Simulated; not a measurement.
RaIn3 in the BiF3-type structure

Computed with an electronic-structure code (plane waves, PAW, 600 eV cutoff): PBEsol, scalar-relativistic, no spin polarisation, 8×8×8 k-mesh, Gaussian smearing of 0.05 eV; PAW files: the program's generated set soft_2.

```
Ra In
1.0
     0.00000    3.95102    3.95102
     3.95102    0.00000    3.95102
     3.95102    3.95102    0.00000
Ra In
1 3
Direct
  0.00000 0.00000 0.00000
  0.50000 0.50000 0.50000
  0.25000 0.25000 0.25000
  0.75000 0.75000 0.75000
```

This is a trial structure made by placing the elements on a prototype's sites, so it needn't be the stable form.

Which orbitals carry the states at the Fermi level, and how many states are there?

Within 0.1 eV of it: In 5p 77 %, In 5s 20 % (shares among the projected shells). The density of states at the Fermi level is about 2 states/eV per cell, averaged over 0.3 eV.

Density of states (tetrahedra, averaged over 0.3 eV; states/eV per cell of 4 atoms; energy in eV from the Fermi level; projections on Löwdin-orthogonalised atomic orbitals, summed over sites):

```
    E  total  In 5p  In 5s  Ra 7s  Ra 6p  Ra 6s
-7.60   0.29   0.03   0.15   0.09   0.01   0.00
-7.30   0.42   0.06   0.22   0.11   0.02   0.01
-7.00   0.56   0.11   0.29   0.11   0.04   0.01
-6.70   0.71   0.16   0.37   0.12   0.05   0.01
-6.40   0.89   0.23   0.48   0.11   0.07   0.01
-6.10   1.18   0.33   0.64   0.11   0.08   0.02
-5.80   1.44   0.42   0.82   0.07   0.10   0.01
-5.50   1.69   0.50   1.01   0.03   0.12   0.01
-5.20   1.33   0.35   0.84   0.04   0.08   0.01
-4.90   3.24   0.68   2.28   0.03   0.18   0.01
-4.60   2.27   0.53   1.59   0.01   0.08   0.00
-4.30   1.63   0.44   1.10   0.01   0.04   0.00
-4.00   1.27   0.36   0.84   0.01   0.02   0.00
-3.70   1.01   0.29   0.67   0.01   0.01   0.00
-3.40   0.77   0.22   0.52   0.01   0.01   0.00
-3.10   0.58   0.15   0.41   0.01   0.00   0.00
-2.80   0.29   0.09   0.19   0.00   0.00   0.00
-2.50   0.45   0.29   0.11   0.03   0.00   0.01
-2.20   0.75   0.55   0.11   0.04   0.01   0.02
-1.90   1.30   1.01   0.14   0.06   0.04   0.03
-1.60   3.34   2.95   0.10   0.03   0.10   0.02
-1.30   3.20   2.79   0.15   0.01   0.10   0.01
-1.00   2.58   2.03   0.32   0.03   0.06   0.01
-0.70   1.85   1.38   0.29   0.02   0.04   0.01
-0.40   1.49   1.10   0.24   0.02   0.02   0.01
-0.10   2.06   1.46   0.39   0.02   0.03   0.01
 0.20   1.94   1.38   0.34   0.03   0.03   0.01
 0.50   2.06   1.38   0.40   0.07   0.03   0.01
 0.80   2.43   1.61   0.41   0.10   0.03   0.01
 1.10   2.27   1.54   0.33   0.05   0.03   0.00
 1.40   3.07   1.95   0.54   0.07   0.04   0.01
 1.70   3.15   2.02   0.47   0.06   0.05   0.00
 2.00   3.21   2.12   0.32   0.04   0.02   0.01
 2.30   2.22   1.32   0.17   0.04   0.02   0.00
 2.60   4.24   2.37   0.23   0.13   0.04   0.00
 2.90   4.70   2.56   0.18   0.11   0.04   0.00
 3.20   2.07   1.04   0.10   0.02   0.01   0.00
 3.50   3.95   2.21   0.17   0.06   0.03   0.00
 3.80   3.40   1.78   0.10   0.05   0.03   0.00
 4.10   2.18   1.21   0.06   0.02   0.02   0.00
 4.40   2.65   1.49   0.10   0.05   0.01   0.00
 4.70   2.97   1.56   0.08   0.11   0.01   0.01
 5.00   1.87   0.82   0.04   0.06   0.00   0.00
 5.30   1.78   0.53   0.04   0.07   0.00   0.01
 5.60   2.56   0.52   0.04   0.15   0.00   0.01
 5.90   4.57   0.63   0.09   0.37   0.00   0.03
```

With 59 valence electrons in the calculation's cell and no magnetic order, the bands, two electrons each, can't all be full or empty: band theory demands a metal.

No spin–orbit coupling, a notable omission for heavy elements.

Run time: the PBEsol single point behind this (4 atoms in its input) took 19 s of wall time on 4 threads (processor not recorded). The program was a development build.
